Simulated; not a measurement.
Crystals of one structure type (zinc blende), relaxed and computed with plane-wave PAW r²SCAN; HSE06 gaps on those cells.

```csv
crystal,a (Å),gap (eV),ΔH_f (eV/atom),B₀ by P(V) fit (GPa),electron conductivity mass (mₑ),HSE06 gap (eV)
BN,(withheld),(withheld),(withheld),(withheld),(withheld),(withheld)
AlN,4.370,3.94,-1.60,210,0.37,4.55
GaN,4.498,2.17,-0.64,196,0.17,3.00
LaN,5.605,1.51,-1.43,89.8,0.40,2.17
```

**Question.** Fill in the missing entries.

**Answer.** 
- BN, a (Å): 3.610
- BN, gap (eV): 5.00
- BN, ΔH_f (eV/atom): -1.31
- BN, B₀ by P(V) fit (GPa): 392
- BN, electron conductivity mass (mₑ): 0.37
- BN, HSE06 gap (eV): 5.79

Typed or built starts, not in the databases checked: LaN, zinc blende. All cells were relaxed under the symmetry of their starts (and spin orders); stability against distortions was not tested throughout. Spin–orbit coupling is left out wherever it is not named.

Potentials: the later of the program's two PAW sets.

Formation energies count from the lowest solids of the elements computed at the same level, not from gases.
